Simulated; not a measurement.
Data:

CeO2:
Space group Fm-3m (No. 225); a = b = c = 5.3587 Å, α = β = γ = 90.00°

| atom | site | symmetry | x | y | z |
|---|---|---|---|---|---|
| Ce | 4a | m-3m | 0.0000 | 0.0000 | 0.0000 |
| O | 8c | -43m | 0.2500 | 0.2500 | 0.2500 |
(The calculation used a cell of 3 atoms; values per cell refer to that cell.)

This is the LDA-relaxed structure.

Question: All from DFT-LDA with PAW potentials, unless another level is named. Estimate the static dielectric constant ε0 (ions relaxed, cell fixed).

Answer: 26.7.

Question: Give the electronic dielectric constant ε∞ (DFPT).

Answer: 7.72.

Question: Give the Born charges (a third of the trace).

Answer: Ce +5.77, O -2.88 e.

Symmetry was held in the LDA relaxation; phonons on a q-mesh show no instability. No spin polarisation was allowed. The 4f shell is in the valence. No Hubbard U is applied. Scalar-relativistic: spin–orbit coupling is off unless named, which matters more the heavier the elements.

Potentials: the later of the program's two PAW sets.
